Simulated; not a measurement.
**Nb₂H₂NO₂ as a free-standing sheet: computed properties**

Nb₂H₂NO₂:
```yaml
crystal:
  lattice:
    - [2.93075, 0.00000, 0.00000]
    - [-1.46537, 2.53810, 0.00000]
    - [0.00000, 0.00000, 42.00000]
  atoms:
    - { symbol: H, position: [0.33333, 0.66667, 0.40950] }
    - { symbol: O, position: [0.33333, 0.66667, 0.43257] }
    - { symbol: Nb, position: [0.66667, 0.33333, 0.46676] }
    - { symbol: N, position: [0.00000, 0.00000, 0.50000] }
    - { symbol: Nb, position: [0.33333, 0.66667, 0.53324] }
    - { symbol: O, position: [0.66667, 0.33333, 0.56743] }
    - { symbol: H, position: [0.66667, 0.33333, 0.59050] }
```
The layer is periodic in x and y and isolated along z.

Method: DFT-r²SCAN+D4 with PAW potentials. Lattice and atoms are relaxed at this level; other levels are named.

### Structure

```json
{
  "In-plane lattice": "a = 2.931 Å",
  "distance_between_the_outermost_nuclei": "7.60 Å"
}
```

### Electronic structure

```json
{
  "electronic_character": "metallic",
  "work_function": "2.13 eV",
  "Gap with spin–orbit coupling": "none"
}
```

### Charges

```json
{
 "bader_charges": "H +0.51, O -1.30, Nb +1.65, N -1.72 e"
}
```

Space group P-3m1 (M2XT2 MXene (fcc sites)-type). The layer was typed in or built on a layer type; whether it exists free-standing was not checked. The cell was relaxed with r²SCAN+D4 under the symmetry of its start; whether a distortion lowers the energy is not shown. The workflow began spin-polarised and lost its moments. Spin–orbit coupling is left out wherever it is not named.

Potentials: the later of the program's two PAW sets.
